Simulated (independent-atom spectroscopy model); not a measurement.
Calculated for a thin film: kinematic factor at the mean atomic weight, Rutherford cross section in the laboratory frame with L'Ecuyer screening, area = atoms × cross section. Energy loss, isotope splitting and nuclear resonances are left out, resolution is ideal, and atoms about as light as the ion give no peak. Conditions: 3 MeV ⁷Li ions, scattering angle 170°.

Problem. Which composition gives this spectrum?

```
energy (keV)  relative intensity
        2164                12.1
        2316                 9.8
        2408               100.0
        2604                83.0
```

In this model the signal per atom, relative to the largest, is 0.219 for the peak at 2164, 0.355 for the peak at 2316, 0.452 for the peak at 2408, 1.00 for the peak at 2604.

A. Rb₂AgAu₃I₁₆
B. Rb₂AgAu₅I₇
C. Rb₂AgAu₃I₈
D. Rb₂Ag₂Au₃I₇

Solution. C. Assignments: 2164 Rb, 2316 Ag, 2408 I, 2604 Au. Intensity over signal per atom gives Rb 12.1/0.219 ≈ 55, Ag 9.8/0.355 ≈ 28, I 100.0/0.452 ≈ 220, Au 83.0/1.00 ≈ 83, in the ratio 2 : 1 : 8 : 3.
